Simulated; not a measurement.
TaNO:
Space group P2₁/c (No. 14); a = 4.9714 Å, b = 5.0348 Å, c = 5.1861 Å, α = 90.00°, β = 99.64°, γ = 90.00°

```json
[
 {"atom": "Ta", "site": "4e", "symmetry": "1", "x": "0.2930", "y": "0.0453", "z": "0.2161"},
 {"atom": "N", "site": "4e", "symmetry": "1", "x": "0.5556", "y": "0.2560", "z": "0.0211"},
 {"atom": "O", "site": "4e", "symmetry": "1", "x": "0.0622", "y": "0.3258", "z": "0.3469"}
]
```

Relaxed at zero pressure with DFT-r²SCAN with PAW potentials.

### Question
The volume is raised by 6 % and shape and atoms relax at that volume. What pressure results, and how do the axes share the change?

### Answer
-14.3 GPa; a 2.3 %, b 1.6 %, c 2.1 %; the energy rises by 31 meV/atom.

### Question
The gap sampled on the k-mesh is 2.34 eV before. And after?

### Answer
2.39 eV.

### Question
Give the new structure.

### Answer

Space group P2₁/c (No. 14); a = 5.0855 Å, b = 5.1149 Å, c = 5.2953 Å, α = γ = 90.00°, β = 99.98°

```
atom  site  symmetry       x       y       z
----  ----  --------  ------  ------  ------
Ta      4e         1  0.2915  0.0489  0.2185
N       4e         1  0.5475  0.2561  0.0287
O       4e         1  0.0604  0.3215  0.3530
```

The phase is kept; no other phase was compared at this pressure.

Space group P2_1/c. The workflow started from a Materials Project entry (that database holds measured and hypothetical structures alike); the Crystallography Open Database files this formula in space group No. 14, but the cells were not matched. Whether it is the stable phase at ambient conditions was not checked. The cell was relaxed with r²SCAN under the symmetry of its start; its stability against distortions is not shown here. No spin polarisation was allowed. Spin–orbit coupling is left out wherever it is not named.

Potentials: the later of the program's two PAW sets.
